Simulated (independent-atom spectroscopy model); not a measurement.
## Neutron scattering length density of Ca₅Ga₃

Material: Ca₅Ga₃, density 2.909 g/cm³ (from a DFT-relaxed cell). Computed from tabulated neutron scattering lengths and cross sections; absorption goes as the wavelength, and magnetic scattering is left out.

Wavelength 0.5 Å.

| Item | Value |
| --- | --- |
| Scattering length density | 1.94 × 10⁻⁶ Å⁻² |
| Critical q | 0.00988 Å⁻¹ |
| Absorption coefficient | 0.0124 cm⁻¹ |
| Incoherent coefficient | 0.00312 cm⁻¹ |
| N × coherent cross section (no crystal structure) | 0.145 cm⁻¹ |
| 1/e length, absorption and incoherent | 645 mm |
| X-ray scattering length density at Cu Kα (rₑNΣf₁, Henke) | 23.0 × 10⁻⁶ Å⁻² |
